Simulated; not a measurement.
The relaxed structure here is a generated cell of Rh: the first start was made by placing the elements on the sites of a structure type, and the end was not matched to a known phase here, so it may be hypothetical. Known forms of Rh include space group No. 225.

The end point of a relaxation of Rh. Space group I4₁/amd (No. 141), AFLOW prototype A_tI4_141_a (A5, as in Sn). All values below come from PBEsol (plane waves to 420 eV, PAW, scalar-relativistic).

```xyz
2
Lattice="-2.3617 2.3617 1.3419 2.3617 -2.3617 1.3419 2.3617 2.3617 -1.3419" Properties=species:S:1:pos:R:3 pbc="T T T"
Rh     0.0000     2.3617     0.6709
Rh     0.0000     0.0000     0.0000
```

For Rh, the volume per atom is 14.97 Å³, the band gap is no gap (metallic) and the density of states at the Fermi level is about 1.4 states/eV/atom (0.05 eV Fermi–Dirac broadening, 20×20×20 k-mesh). The shortest distances is Rh–Rh 2.46 Å and the k-mesh comes out as 20×20×20.

No spin polarisation in the result.

The run could not lose the symmetry of its start, so the end can be a saddle point.

All atoms sit on sites fixed by symmetry, so only the cell could relax.
